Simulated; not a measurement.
According to DFT-r²SCAN with PAW potentials, In₃Ru in the tetragonal phase (P4_2/mnm; In on 8j, In on 4c, Ru on 4f) relaxes to a = 7.024 Å, c = 7.300 Å. Against the elements it lies at -23 kJ/mol of atoms, with no fitted shifts.

It is gapped at this level: 0.39 eV (indirect). The valence maximum lies on the A–Z line, 12 % of the way from A and the conduction minimum on the Γ–Z line, 78 % of the way from Γ (2 equivalent valleys).

The workflow started from a Materials Project entry (that database holds measured and hypothetical structures alike); the Crystallography Open Database copy checked does not list it. Its standing as an ambient phase is unchecked. Symmetry was held in the r²SCAN relaxation; its stability against distortions is not shown here. No spin polarisation was allowed. The references are the lowest solids computed at this level, not always the standard phases. Scalar-relativistic: spin–orbit coupling is off unless named, which matters more the heavier the elements.

Potentials: the earlier of the program's two PAW sets. The files were generated under PBE; for other functionals the program regenerates the frozen cores, and for LDA and PBEsol the local potential too.
